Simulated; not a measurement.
Clean, relaxed (001) surface of Si2Mo, space group I4/mmm (No. 139) (top face towards +c; atoms held fixed, by place in the list: 1, 2, 3):

```xyz
6
Lattice="3.1901 0.0000 0.0000 0.0000 3.1901 0.0000 0.0000 0.0000 23.4908" Properties=species:S:1:pos:R:3 pbc="T T T"
Si    0.0000    0.0000    8.5000
Mo    1.5950    1.5950    9.7901
Si    0.0000    0.0000   11.0801
Si    1.5950    1.5950   12.3381
Mo    0.0000    0.0000   13.6431
Si    1.5950    1.5950   14.8378
```

All numbers below come from DFT PBEsol, scalar-relativistic, plane waves, PAW. Plane waves to 420 eV, a k mesh through Γ of 9×9×1 on the computed 6-atom cell and Gaussian smearing (0.10 eV); no spin polarisation. The cell repeats along c with a dipole correction in the vacuum.

The adsorption energy is E(slab + adsorbate) − E(slab) − E(free adsorbate, spin-polarised where open-shell). With the adsorbate the cell is lengthened along c to keep the vacuum.

Q: Zn (atom) is put on the top face (one adsorbate per 10.2 Å²) at each of these sites and relaxed. Order them from strongest to weakest binding.
A. top (Si) at (0.50, 0.50)
B. hollow (over Mo) at (0.00, 0.00)
C. bridge (Si-Si) at (0.00, 0.50)

A: B (-1.75 eV), C (-1.41 eV), A (-1.00 eV).

Each end is the local minimum or symmetric point that its start leads to. The slab is only 6.5 Å thick, so the energies aren't converged with thickness.

Wall times, where recorded: PBEsol single point, 5.6 s; PBEsol relaxation (4 runs, 6 to 7 atoms), 18 to 65 s each; PBEsol cell relaxation (3 atoms), 3.2 min. They ran on one thread of various Arm Neoverse and Intel Xeon processors (where recorded). Each time covers all that its run computed. Some hosts were shared, so the times are rough. The program was a development build.
